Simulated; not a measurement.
SiCO$_{4}$:
```cif
data_CO4Si
_chemical_formula_sum 'Si1 C1 O4'
_space_group_name_H-M_alt 'P 1'
_space_group_IT_number 1
_cell_length_a 4.50605
_cell_length_b 4.50605
_cell_length_c 4.50605
_cell_angle_alpha 121.877
_cell_angle_beta 121.877
_cell_angle_gamma 86.778
loop_
_space_group_symop_operation_xyz
  'x, y, z'
loop_
_atom_site_label
_atom_site_type_symbol
_atom_site_fract_x
_atom_site_fract_y
_atom_site_fract_z
_atom_site_occupancy
Si1 Si 0.00000 0.00000 0.00000 1
C1 C 0.75000 0.25000 0.50000 1
O1 O 0.41360 0.27696 0.42732 1
O2 O 0.84964 0.98627 0.57268 1
O3 O 0.72304 0.15036 0.13663 1
O4 O 0.01373 0.58640 0.86337 1
```

Relaxed with PBEsol.

Q: Give the optical modes at the zone centre with their infrared activity from DFPT, PBEsol (plane waves, PAW).

A: Transverse frequencies, without the LO–TO term; a row sums one degenerate level.

| ω (cm⁻¹) | degeneracy | IR ((D/Å)²/amu) | activity | symmetry |
|---|---|---|---|---|
| 226 | 2 | 0.75 | IR | E |
| 451 | 1 | 0.00 | IR-inactive | A |
| 482 | 1 | 8.69 | IR | B |
| 494 | 1 | 0.00 | IR-inactive | A |
| 602 | 2 | 14.42 | IR | E |
| 633 | 1 | 0.70 | IR | B |
| 906 | 1 | 6.59 | IR | B |
| 946 | 2 | 9.60 | IR | E |
| 1012 | 2 | 64.48 | IR | E |
| 1023 | 1 | 29.00 | IR | B |
| 1085 | 1 | 0.00 | IR-inactive | A |

Q: How high does the top mode go among those that the LO–TO term moves?

A: 1231 cm⁻¹ for q along x, 1231 cm⁻¹ for q along y, 1226 cm⁻¹ for q along z.

Space group I-4. The start of the workflow was typed in or built on a structure type; neither database checked (COD, Materials Project) lists it. Whether it is the stable phase at ambient conditions was not checked. Symmetry was held in the PBEsol relaxation; of distortions, only those at the zone centre were tested.

Potentials: the earlier of the program's two PAW sets. The files were generated under PBE; for other functionals the program regenerates the frozen cores, and for LDA and PBEsol the local potential too.
